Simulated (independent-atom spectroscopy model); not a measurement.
Model calculation of the angle-resolved photoelectron peak ratio of a uniform film on a substrate, with effective attenuation lengths from TPP-2M inelastic mean free paths (nominal band gaps) corrected for elastic scattering by the single-scattering albedo, Dirac-Hartree-Slater cross sections, magic-angle geometry in the dipole approximation. Angles are from the surface normal. Film TaN (14.12 g/cm³) on GaN (6.15 g/cm³), photon energy 9251.7 eV, peaks Ta 3p3/2 (film) and Ga 2s (substrate).

Attenuation lengths: 6.13 nm for the film peak in the film, 6.83 nm for the substrate peak in the film and 9.61 nm in the substrate.

Q: The model is R = R∞·[1 − exp(−d/(L_f cos θ))]/exp(−d/(L_s cos θ)), with L_f and L_s the lengths of the film and substrate peaks in the film, and R∞ = 2.425 the ratio of the two bulk signals. How thick is the film?

| emission angle (°) | film/substrate ratio |
| --- | --- |
| 0 | 2.30 |
| 10 | 2.34 |
| 20 | 2.49 |
| 30 | 2.79 |
| 40 | 3.31 |
| 45 | 3.72 |
| 50 | 4.29 |
| 55 | 5.13 |

A: d = 4.3 nm. At normal emission 1 − exp(−d/L_f) = 0.504 and exp(−d/L_s) = 0.533, which gives R ≈ 2.30.
